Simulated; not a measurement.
MgS:
```cif
data_Mg4S4
_chemical_formula_sum 'Mg4 S4'
_space_group_name_H-M_alt 'Fm-3m'
_space_group_IT_number 225
_space_group_name_Hall '-F 4 2 3'
_cell_length_a 5.22972
_cell_length_b 5.22972
_cell_length_c 5.22972
_cell_angle_alpha 90.000
_cell_angle_beta 90.000
_cell_angle_gamma 90.000
loop_
_atom_site_label
_atom_site_type_symbol
_atom_site_symmetry_multiplicity
_atom_site_Wyckoff_symbol
_atom_site_fract_x
_atom_site_fract_y
_atom_site_fract_z
_atom_site_occupancy
Mg1 Mg 4 a 0.00000 0.00000 0.00000 1
S1 S 4 b 0.50000 0.50000 0.50000 1
```
(The calculation used a cell of 2 atoms; values per cell refer to that cell.)

Relaxed with PBE.

Q: Decompose the optical modes at the zone centre into irreducible representations, and say which are infrared and Raman allowed.

A: Point group m-3m: Γ_opt = T1u. Infrared: T1u. Raman: none.

Q: Assign frequencies (DFPT, the unnamed program at the PBE level (PAW); without the LO–TO term).

A: T1u 224 cm⁻¹.

The cell was relaxed with PBE under the symmetry of its start; phonons on a q-mesh show no instability.

Potentials: the later of the program's two PAW sets.
